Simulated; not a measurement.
Given:

Ti$_{2}$N:
```yaml
crystal:
  lattice:
    - [4.95275, 0.00000, 0.00000]
    - [0.00000, 4.95275, 0.00000]
    - [0.00000, 0.00000, 3.03351]
  atoms:
    - { symbol: Ti, position: [0.79707, 0.20293, 0.50000] }
    - { symbol: Ti, position: [0.20293, 0.79707, 0.50000] }
    - { symbol: Ti, position: [0.29707, 0.29707, 0.00000] }
    - { symbol: Ti, position: [0.70293, 0.70293, 0.00000] }
    - { symbol: N, position: [0.50000, 0.50000, 0.50000] }
    - { symbol: N, position: [0.00000, 0.00000, 0.00000] }
```

This is the PBE-relaxed structure.

**Question.** All from the unnamed program at the PBE level (PAW), unless another level is named. Predict the electronic character.

**Answer.** metallic (no gap).

**Question.** Next, the density of states at the Fermi level?

**Answer.** 0.50 states/eV per atom (mean over ±0.08 eV).

**Question.** And the formation energy from the elements (no fitted shifts)?

**Answer.** -1.31 eV/atom.

Space group P4_2/mnm (anti-rutile). The first step of the workflow began from a Materials Project structure, measured or hypothetical; the Crystallography Open Database files this formula in space group No. 136, but the cells were not matched. Whether it is the stable phase at ambient conditions was not checked. The PBE relaxation kept the symmetry of its start; whether a distortion lowers the energy is not shown. No spin polarisation was allowed. The references are the lowest solids computed at this level, not always the standard phases (solids in place of the gases).

Potentials: the later of the program's two PAW sets.
